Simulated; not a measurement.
BN (wurtzite, space group No. 186) under volume change, PBEsol in a plane-wave PAW code, shape and atoms relaxed at each volume.

```tsv
V (Å³/atom)	E − E(relaxed) (meV/atom)	P (GPa)	gap on the k-mesh (eV)
5.347	66.2	43.15	4.73
5.523	28.0	26.69	4.82
5.700	6.7	12.40	4.89
5.876	0.0	-0.01	4.96
6.052	6.1	-10.80	5.03
6.228	23.2	-20.17	5.08
6.405	50.0	-28.33	5.13
```

Task: What does a third-order Birch–Murnaghan fit give for V₀, B₀ and B′?

Result: V₀ = 5.88 Å³/atom, B₀ = 385 GPa, B′ = 3.7.

Task: How does the gap respond to pressure near equilibrium?

Result: dE_g/d ln V ≈ 2.2 eV, so dE_g/dP = −(dE_g/d ln V)/B₀ ≈ -5.7 meV/GPa (for the gap sampled on this mesh).

Space group P6_3mc (wurtzite). The cell was relaxed with PBEsol under the symmetry of its start.

Potentials: the later of the program's two PAW sets.
